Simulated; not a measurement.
Simulated powder pattern, Cu Kα1, λ = 1.54056 Å (kinematic, ideal powder, no thermal factors, no anomalous dispersion; the 30 strongest lines at most, above 1 %, up to 2θ = 90°):

```csv
2θ (°),I/Imax (%)
22.34,19
31.80,100
39.20,25
45.58,35
51.33,10.0
56.65,38
66.44,20
71.05,5.4
75.54,16
79.94,8.2
84.29,6.7
88.59,2.8
```

The pattern belongs to a structure relaxed with the unnamed program at the HSE06 level (PAW).

Problem. Which compound is it?
A. Se, trigonal Se type
B. BaTiO3, cubic perovskite
C. SrTe, rock salt
D. MgS, rock salt

Solution. B, BaTiO3, cubic perovskite

Problem. Give the lattice parameters.

Solution. a = 3.977 Å.

Space group Pm-3m (cubic perovskite). This is a known high-temperature phase of the composition, computed here at zero pressure and temperature. The cell was relaxed with HSE06 under the symmetry of its start; its stability against distortions is not shown here. No spin polarisation was allowed. Spin–orbit coupling is left out wherever it is not named.

Potentials: the later of the program's two PAW sets.
